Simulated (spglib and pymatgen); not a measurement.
**LaOF: one structure**

```yaml
crystal:
  lattice:
    - [2.02113, 1.16690, 6.72590]
    - [-2.02113, 1.16690, 6.72590]
    - [0.00000, -2.33380, 6.72590]
  atoms:
    - { symbol: La, position: [0.74190, 0.74190, 0.74190] }
    - { symbol: La, position: [0.25810, 0.25810, 0.25810] }
    - { symbol: O, position: [0.62271, 0.62271, 0.62271] }
    - { symbol: O, position: [0.37729, 0.37729, 0.37729] }
    - { symbol: F, position: [0.87066, 0.87066, 0.87066] }
    - { symbol: F, position: [0.12934, 0.12934, 0.12934] }
```

Question: Give the reciprocal lattice vectors (with 2π) and the volume of the Brillouin zone.

Answer: rows in 1/Å:
```
 1.5544   0.8974   0.3114
-1.5544   0.8974   0.3114
 0.0000  -1.7948   0.3114
```

Zone volume 2.606 Å⁻³.

Question: Reduce the Γ-centred 10×10×10 Monkhorst–Pack mesh by symmetry and time reversal: how many points are left?

Answer: 116 of 1000.

Question: Which high-symmetry points and path would a band plot use?

Answer: This is not unique; one that fits is the path of Hinuma et al. (seekpath, lattice type hR1): Γ–T, T–H_2, H_0–L, L–Γ, Γ–S_0, S_2–F, F–Γ.

| point | k1 | k2 | k3 |
|---|---|---|---|
| Γ | 0.0000 | 0.0000 | 0.0000 |
| T | 0.5000 | 0.5000 | 0.5000 |
| H_2 | 0.8133 | 0.1867 | 0.5000 |
| H_0 | 0.5000 | -0.1867 | 0.1867 |
| L | 0.5000 | 0.0000 | 0.0000 |
| S_0 | 0.3434 | -0.3434 | 0.0000 |
| S_2 | 0.6566 | 0.0000 | 0.3434 |
| F | 0.5000 | 0.0000 | 0.5000 |

The structure is the DFT-relaxed one (GGA, GGA+U or r2SCAN) of Materials Project entry mp-8111. (spglib and pymatgen; tolerance 0.01 Å.)
